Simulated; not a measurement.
# How far is this TaSb4Au from the hull?

Level of theory: DFT PBE, scalar-relativistic, plane waves, PAW. All cells share a 420 eV cutoff and Γ-centred k meshes spaced at most about 0.3 Å⁻¹ (about 0.25 or finer for metals, 2π included). No spin polarisation.

Formation energies are uncorrected and refer to the elements' standard structures at the same level.

Temperature and zero-point effects are left out. These runs have no spin–orbit coupling, which can matter for Au, Sb and Ta.

The competitors are the elements and 10 reference phases of this chemical system (from databases or known types, among them Sb2Au, Sb3Au, SbAu3, Ta2Au, Ta3Au, Ta3Sb, Ta5Sb4, TaAu), relaxed at the same level; other known phases may be missing.

The candidate was reached from: PdRhPb4 type (I422).

```cif
data_structure
_symmetry_space_group_name_H-M 'I422'
_symmetry_Int_Tables_number 97
_cell_length_a 6.8068
_cell_length_b 6.8068
_cell_length_c 6.0305
_cell_angle_alpha 90.000
_cell_angle_beta 90.000
_cell_angle_gamma 90.000
_cell_volume 279.41
loop_
_atom_site_label
_atom_site_type_symbol
_atom_site_symmetry_multiplicity
_atom_site_Wyckoff_symbol
_atom_site_fract_x
_atom_site_fract_y
_atom_site_fract_z
_atom_site_occupancy
Ta1 Ta 2 b 0.00000 0.00000 0.50000 1
Sb1 Sb 8 j 0.15410 0.65410 0.25000 1
Au1 Au 2 a 0.00000 0.00000 0.00000 1
```

Q: Into what would it decompose?

A: Its formation energy is 0.038 eV/atom. The lowest competing mixture at this composition is this:

| phase | space group | source | share of atoms | ΔE_f (eV/atom) |
| --- | --- | --- | --- | --- |
| Sb2Au | Pa-3 (No. 205) | COD | 0.5000 | -0.072 |
| TaSb2 | C2/m (No. 12) | Materials Project | 0.5000 | -0.142 |

The mixture lies at -0.107 eV/atom, and the candidate lies 145 meV/atom above it. The candidate matches no cell in the subsets of the Crystallography Open Database and the Materials Project at hand. It is metastable at best. Whether it is a true minimum wasn't tested by phonons. It holds Sb–Sb pairs (shortest 2.97 Å).
